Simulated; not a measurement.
Data:

BaF2:
```
BaF2
1.0
    4.31081     0.00000     0.00000
   -2.15540     3.73327     0.00000
    0.00000     0.00000     5.78989
Ba F
2 4
Direct
  0.33333   0.66667   0.25000
  0.66667   0.33333   0.75000
  0.00000   0.00000   0.50000
  0.00000   0.00000   0.00000
  0.66667   0.33333   0.25000
  0.33333   0.66667   0.75000
```

This is the LDA-relaxed structure.

Task: All from LDA (plane waves, PAW), unless another level is named. Predict the smallest direct gap on the standard path.

Result: 6.09 eV.

Task: Predict the band gap.

Result: 5.89 eV (indirect).

Task: Give the valence-band maximum.

Result: at Γ.

Task: Next, the weight of the conduction-edge state by species (Voronoi cells)?

Result: Ba 54 %, F 46 %.

Space group P6_3/mmc. The workflow started from a Materials Project entry (that database holds measured and hypothetical structures alike); the Crystallography Open Database copy checked does not list it. It is not the phase usual at ambient conditions (space group No. 225). Symmetry was held in the LDA relaxation; whether a distortion lowers the energy is not shown. Spin–orbit coupling is left out wherever it is not named.

Potentials: the later of the program's two PAW sets.
